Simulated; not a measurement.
LiH (rock salt, Fm-3m) under volume change, HSE06 (plane waves, PAW), scaled uniformly.

| V (Å³/atom) | E − E(relaxed) (meV/atom) | P (GPa) |
|---|---|---|
| 7.201 | 8.9 | 4.22 |
| 7.439 | 3.8 | 2.64 |
| 7.676 | 1.0 | 1.27 |
| 7.914 | 0.0 | 0.06 |
| 8.151 | 0.7 | -1.00 |
| 8.388 | 2.9 | -1.94 |
| 8.626 | 6.4 | -2.76 |

Task: What does a third-order Birch–Murnaghan fit give for V₀, B₀ and B′?

Result: V₀ = 7.93 Å³/atom, B₀ = 37.6 GPa, B′ = 3.3.

Symmetry was held in the HSE06 relaxation.

Potentials: the later of the program's two PAW sets.
